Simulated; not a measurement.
HfTe$_{2}$:
```yaml
crystal:
  lattice:
    - [1.94279, 1.12167, 6.84637]
    - [-1.94279, 1.12167, 6.84637]
    - [0.00000, -2.24334, 6.84637]
  atoms:
    - { symbol: Hf, position: [0.00000, 0.00000, 0.00000] }
    - { symbol: Te, position: [0.24574, 0.24574, 0.24574] }
    - { symbol: Te, position: [0.75426, 0.75426, 0.75426] }
```

This is the PBE+D3(BJ)-relaxed structure.

**Question.** All from PBE+D3(BJ) (plane waves, PAW), unless another level is named. Give the electronic character.

**Answer.** metallic (no gap).

**Question.** Predict the formation energy from the elements (no fitted shifts).

**Answer.** -0.79 eV/atom.

**Question.** Next, the density of states at the Fermi level?

**Answer.** 0.27 states/eV per atom (mean over ±0.08 eV).

Space group R-3m. A made-up cell: these elements were put on the sites of a structure type; neither database checked (COD, Materials Project) lists it. Its standing as an ambient phase is unchecked. The cell was relaxed with PBE+D3(BJ) under the symmetry of its start; whether a distortion lowers the energy is not shown. No spin polarisation was allowed. The references are the lowest solids computed at this level, not always the standard phases. Spin–orbit coupling is left out wherever it is not named.

Potentials: the earlier of the program's two PAW sets.
